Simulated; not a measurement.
TiPbO3 (cubic perovskite)

```
TiPbO3
1.0
    3.96648     0.00000     0.00000
    0.00000     3.96648     0.00000
    0.00000     0.00000     3.96648
Pb Ti O
1 1 3
Cartesian
  0.00000   0.00000   0.00000
  1.98324   1.98324   1.98324
  0.00000   1.98324   1.98324
  1.98324   1.98324   0.00000
  1.98324   0.00000   1.98324
```

In this cell atom 3 (O, nearest neighbour Ti at 1.983 Å; its periodic images, 4.0 Å or more away, move with it) is moved by s along Cartesian [111], unit vector (0.577, 0.577, 0.577); all other atoms and the cell stay fixed.

These are PBE (plane waves to 420 eV, PAW, scalar-relativistic) values and carry that method's errors. k mesh 7×7×7 (Γ-centred), Fermi-Dirac smearing 0.05 eV. The energy includes the smearing's −TS. Spin-orbit coupling is left out, though Pb is heavy. This is a high-temperature form of TiPbO3. TiPbO3 is run without spin polarisation. TiPbO3 was relaxed with its symmetry unable to fall. ΔE is measured from the undisplaced structure.

| s (Å) | ΔE (meV/cell) |
|---|---|
| -0.590 | 1031 |
| -0.472 | 618 |
| -0.354 | 326 |
| -0.236 | 137 |
| -0.118 | 33 |
| 0.000 | 0 |
| 0.118 | 33 |
| 0.236 | 137 |
| 0.354 | 326 |
| 0.472 | 618 |
| 0.590 | 1031 |

What force constant k = d²E/ds² at s = 0 does the table give?

4.7 eV/Å². It is the second difference of the nearest points, corrected with the next pair.

With k = 4.66 eV/Å² from the forces, is the well harmonic out to s = 0.590 Å?

½ks² = 812 meV/cell against the computed 1031 meV/cell, so the well is stiffer than harmonic there.

(A displaced cell: forces are minus the slopes of the energy, force constants its curvatures, and phonons follow from these.)
